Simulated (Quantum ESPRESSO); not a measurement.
# Quadrupole interaction in SrTiO3

```
SrTiO3
1.0
   -2.76117     2.76117     3.92263
    2.76117    -2.76117     3.92263
    2.76117     2.76117    -3.92263
Sr Ti O
2 2 6
Direct
  0.75000   0.25000   0.50000
  0.25000   0.75000   0.50000
  0.00000   0.00000   0.00000
  0.50000   0.50000   0.00000
  0.77096   0.27096   0.04192
  0.22904   0.72904   0.95808
  0.27096   0.22904   0.50000
  0.72904   0.77096   0.50000
  0.75000   0.75000   0.00000
  0.25000   0.25000   0.00000
```
Geometry: a computed entry of the Materials Project; it was not checked against measured cells. It is SrTiO3 in I4/mcm; whether this form has been observed was not checked. Stability against distortions was not tested. The run has no spin polarisation.

Convention: |Vzz| is the largest principal value, η_Q = (Vxx − Vyy)/Vzz, |C_Q| = |eQVzz/h|. Cores are frozen. Against all-electron runs on small test molecules, this scheme's |Vzz| missed by −2 to +6 % on O. Sr had no test against all-electron runs.

Quadrupole moments taken as inputs (sizes, barn, from the tables of PySCF and pymatgen): ⁸⁷Sr 0.305, ⁴⁷Ti 0.302, ¹⁷O 0.0256.

Q: What do the calculations give at each independent site (field gradients by the PAW reconstruction of the field gradient on a scalar-relativistic PBE ground state (a modified build of Quantum ESPRESSO, JTH datasets), 22.5 Ha, k-mesh 6×6×6 through Γ)?

A: 
```json
[
 {"site": "Sr (atoms 1, 2)", "site symmetry": "-42m", "Vzz (10²¹ V/m²)": "-1.22", "η_Q": "0.00", "∣C_Q∣ (MHz)": "9.01 (⁸⁷Sr)"},
 {"site": "Ti (atoms 3, 4)", "site symmetry": "4/m", "Vzz (10²¹ V/m²)": "under 0.2", "η_Q": "–", "∣C_Q∣ (MHz)": "under 1.4 (⁴⁷Ti)"},
 {"site": "O1 (atoms 5, 6, 7, 8)", "site symmetry": "m2m", "Vzz (10²¹ V/m²)": "1.32", "η_Q": "0.07", "∣C_Q∣ (MHz)": "0.81 (¹⁷O)"},
 {"site": "O2 (atoms 9, 10)", "site symmetry": "422", "Vzz (10²¹ V/m²)": "1.28", "η_Q": "0.00", "∣C_Q∣ (MHz)": "0.79 (¹⁷O)"}
]
```
